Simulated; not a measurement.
PtC in space group P-6m2 (No. 187; Pt on 1a, C on 1d), the unnamed program at the PBEsol level (PAW), all energies at zero smearing, with the estimated change up to a 700 eV cutoff added, with one set of potentials and settings (totals compare only within such a set). Cell of 2 atoms (1 Pt, 1 C): -12629.095 eV.

```tsv
element	reference phase	E (eV/atom)
Pt	Fm-3m, 1 atoms in the cell	-12385.3838
C	P6_3/mmc, 4 atoms in the cell	-246.6953
```

Formation energy per atom, worked out: (-12629.095 − 1×(-12385.3838) − 1×(-246.6953))/2 = 1.492 eV/atom (144 kJ per mol of atoms), at 0 K, without zero-point energy or fitted corrections.

The start of the workflow was typed in or built on a structure type; neither database checked (COD, Materials Project) lists it. Its standing as an ambient phase is unchecked. Symmetry was held in the PBEsol relaxation. At this level the phase is dynamically unstable (imaginary phonons). The run is not spin-polarised. Its formation energy is positive at this level, so the cell may be metastable or incomplete. The references are the lowest solids computed at this level, not always the standard phases. Spin–orbit coupling is left out wherever it is not named.

Potentials: the earlier of the program's two PAW sets. The files were generated under PBE; for other functionals the program regenerates the frozen cores, and for LDA and PBEsol the local potential too.
